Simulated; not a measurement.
**ThP: frozen-core PAW against all-electron methods**

```xyz
2
Lattice="0.0000 2.9337 2.9337 2.9337 0.0000 2.9337 2.9337 2.9337 0.0000" Properties=species:S:1:pos:R:3 pbc="T T T"
Th    2.9337    2.9337    2.9337
P     0.0000    0.0000    0.0000
```

Atoms are numbered in the order listed.

Conventional cell: a = 5.867 Å, b = 5.867 Å, c = 5.867 Å, α = 90.00°, β = 90.00°, γ = 90.00°. Th (atom 1) has 6 P at 2.93 Å as nearest neighbours. P (atom 2) has 6 Th at 2.93 Å as nearest neighbours.

Structure from Materials Project entry mp-931 (possibly hypothetical), not relaxed further.

No spin–orbit coupling, which matters for the heavy atoms here.

Levels of theory: DFT, PBEsol, PAW with the program's default frozen-core files, scalar-relativistic; DFT, PBEsol, all-electron LAPW, scalar-relativistic.

For PAW: a Γ-centred 11×11×11 k mesh, Fermi–Dirac smearing of 0.08 eV, cutoff 420 eV, no spin polarisation; the PAW files were made with PBE, and the program remakes their frozen cores for this functional. LAPW targets a basis error of 0.5 meV/atom. The runs share mesh, smearing and spin set-up. Plane-wave (PAW) pressures include the program's estimate of the Pulay term.

Stress and pressure are positive in compression.

Levels count from the Fermi level.

PAW results:

| quantity | PAW |
| --- | --- |
| pressure (GPa) | -3.79 |
| highest filled level at Γ (eV) | -1.614 |
| lowest empty level at Γ (eV) | 0.172 |
| highest filled level at X (eV) | -1.526 |
| lowest empty level at X (eV) | 1.935 |
| highest filled level at L (eV) | -3.364 |
| lowest empty level at L (eV) | 1.011 |

(1) What does LAPW (all electrons) give for the same quantities?

Results:

(1) 
```json
{"quantity": "pressure (GPa)", "LAPW": "-3.73"}
{"quantity": "highest filled level at Γ (eV)", "LAPW": "-1.615"}
{"quantity": "lowest empty level at Γ (eV)", "LAPW": "0.170"}
{"quantity": "highest filled level at X (eV)", "LAPW": "-1.526"}
{"quantity": "lowest empty level at X (eV)", "LAPW": "1.944"}
{"quantity": "highest filled level at L (eV)", "LAPW": "-3.365"}
{"quantity": "lowest empty level at L (eV)", "LAPW": "1.016"}
```

Of two timed runs behind this (inputs of 2 atoms), the shorter took 11 s of wall time and the longer 17 s, on one thread (processor not recorded). The program was a development build.
